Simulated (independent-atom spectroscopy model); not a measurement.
# La₃HfSb₅: X-ray fluorescence

Material: La₃HfSb₅, density 7.72 g/cm³ (from a DFT-relaxed cell). Calculated with the Sherman equation for a thick sample under monochromatic light: primary fluorescence only, ideal detector. Only a fixed set of main lines is modelled (Kα, Kβ; from Sc Lℓ, Lη, Lα, Lβ1-4,6,15, Lγ1-3; from Gd Mα and Mβ, which are rough), and Siegbahn partners within 80 eV are merged at their weighted mean. Lines under 1 keV or 0.3 % are left out.

Input settings:

```yaml
task: "xrf"
elements: ["La", "Hf", "Sb"]
counts: [3, 1, 5]
density: 7.72   # g/cm^3
photon_energy: 17.479   # keV
incidence_angle: 60   # deg
take_off_angle: 40   # deg
```

Conditions: 17.479 keV photons, incidence 60°, take-off 40° from the surface.

```csv
energy (keV),assignment,relative intensity,depth (μm)
1.645,"Hf Mα1,2",1.9,0.28
1.699,Hf Mβ,0.62,0.28
3.188,Sb Lℓ,0.65,1.0
3.437,Sb Lη,0.31,1.2
3.604,"Sb Lα1,2",22.9,1.4
3.844,Sb Lβ1,13.9,1.6
3.915,"Sb Lβ3,4",10.5,1.6
4.101,"Sb Lβ2,15",3.9,1.8
4.121,La Lℓ,1.5,1.9
4.349,Sb Lγ1,1.4,1.3
4.529,La Lη,0.38,1.1
4.600,"Sb Lγ2,3",1.5,1.2
4.649,"La Lα1,2",24.6,1.2
5.042,La Lβ1,15.8,1.3
5.062,La Lβ4,3.5,1.3
5.143,La Lβ3,5.6,1.4
5.384,"La Lβ2,15",5.2,1.5
5.792,La Lγ1,2.9,1.5
6.069,"La Lγ2,3",2.3,1.5
6.960,Hf Lℓ,3.4,1.9
7.893,"Hf Lα1,2",100.0,2.6
8.139,Hf Lη,1.8,2.8
8.905,Hf Lβ4,14.1,3.4
9.023,Hf Lβ6,1.5,3.5
9.023,Hf Lβ1,85.7,3.5
9.163,Hf Lβ3,19.3,3.6
9.346,"Hf Lβ2,15",25.5,3.8
10.516,Hf Lγ1,19.7,4.5
10.866,"Hf Lγ2,3",10.6,4.5
```

The depth is the 1/e sampling depth of each line in this geometry.
